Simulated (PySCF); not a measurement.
CH5O+ (SMILES C[OH2+]): values from several kinds of calculation

| quantity | value | level | conditions |
|---|---|---|---|
| highest occupied level | -18.89 eV | CAM-B3LYP/def2-TZVPD, PySCF | [1] |
| highest occupied level | -15.66 eV | PBE/def2-TZVPD, PySCF | [1] |
| highest occupied level | -19.92 eV | ωB97X/def2-TZVPD, PySCF | [1] |
| mean static polarisability | 17.4 bohr³ | CAM-B3LYP/def2-TZVPD, PySCF | [1] |
| mean static polarisability | 17.8 bohr³ | PBE/def2-TZVPD, PySCF | [1] |
| mean static polarisability | 17.3 bohr³ | ωB97X/def2-TZVPD, PySCF | [1] |
| orbital gap | 13.28 eV | CAM-B3LYP/def2-TZVPD, PySCF | [1] |
| orbital gap | 8.17 eV | PBE/def2-TZVPD, PySCF | [1] |
| orbital gap | 15.76 eV | ωB97X/def2-TZVPD, PySCF | [1] |

[1] gas phase, geometry B3LYP-D3(BJ)/def2-TZVP.

Read each number with its level of theory.
